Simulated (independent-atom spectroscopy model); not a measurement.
Simulated ion backscattering from a thin film (Rutherford cross sections with L'Ecuyer screening, mean atomic weights, no energy loss or resonances); ideal resolution, and atoms about as light as the ion give no peak. Conditions: 2 MeV ⁷Li ions, scattering angle 150°.

Q: Which composition gives this spectrum?

| energy (keV) | relative intensity |
| --- | --- |
| 615 | 1.4 |
| 1440 | 100.0 |
| 1471 | 37.3 |
| 1659 | 45.8 |

In this model the signal per atom, relative to the largest, is 0.0309 for the peak at 615, 0.364 for the peak at 1440, 0.407 for the peak at 1471, 1.00 for the peak at 1659.

A. Rb₂NaCeBr₆
B. Rb₂NaCe₂Br₈
C. Rb₂Na₂CeBr₁₂
D. Rb₂NaCe₂Br₇

A: A. Assignments: 615 Na, 1440 Br, 1471 Rb, 1659 Ce. Intensity over signal per atom gives Na 1.4/0.0309 ≈ 46, Br 100.0/0.364 ≈ 270, Rb 37.3/0.407 ≈ 92, Ce 45.8/1.00 ≈ 46, in the ratio 1 : 6 : 2 : 1.
